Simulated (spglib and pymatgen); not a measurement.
**Ta₂N in P-31m**

```cif
data_N3Ta6
_chemical_formula_sum 'Ta6 N3'
_space_group_name_H-M_alt 'P-31m'
_space_group_IT_number 162
_space_group_name_Hall '-P 3 2'
_cell_length_a 5.29657
_cell_length_b 5.29657
_cell_length_c 4.93918
_cell_angle_alpha 90.000
_cell_angle_beta 90.000
_cell_angle_gamma 120.000
loop_
_atom_site_label
_atom_site_type_symbol
_atom_site_symmetry_multiplicity
_atom_site_Wyckoff_symbol
_atom_site_fract_x
_atom_site_fract_y
_atom_site_fract_z
_atom_site_occupancy
Ta1 Ta 6 k 0.33363 0.33363 0.24638 1
N1 N 2 d 0.33333 0.66667 0.50000 1
N2 N 1 a 0.00000 0.00000 0.00000 1
```

### Question
Decompose the zone-centre vibrations into irreducible representations and say which are IR or Raman active.

### Answer
Point group -3m, 9 atoms in the primitive cell, 27 modes. Γ = 2A1g + 2A2g + 4Eg + A1u + 4A2u + 5Eu. Acoustic: A2u + Eu. IR active: 3A2u + 4Eu. Raman active: 2A1g + 4Eg. Silent: 2A2g + A1u. (Labels as in phonopy's character tables, standard setting.)

The structure is the DFT-relaxed one (GGA, GGA+U or r2SCAN) of Materials Project entry mp-1079438. Worked out with spglib and pymatgen to 0.01 Å.
